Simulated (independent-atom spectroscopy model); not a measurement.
## PmY: electron backscattering and penetration

Material: PmY, density 5.609 g/cm³ (from a DFT-relaxed cell). Monte Carlo simulation with 6000 electron tracks, free-atom Dirac elastic cross sections and the Joy-Luo stopping power; no straggling, secondaries or channelling.

Beam tilt 0° from the normal.

```tsv
beam (keV)	backscatter coefficient	mean exit energy / beam energy	depth holding 99 % of tracks (nm)	median deposition depth (nm)	radius holding 90 % of exits (nm)
2	0.39	0.72	59	16	25
10	0.40	0.74	570	170	290
30	0.42	0.75	3300	940	1800
```

Run: 1.7 s of CPU time on 1 thread of Intel(R) Xeon(R) Processor @ 2.60GHz (shared host), peak memory 0.87 GiB.
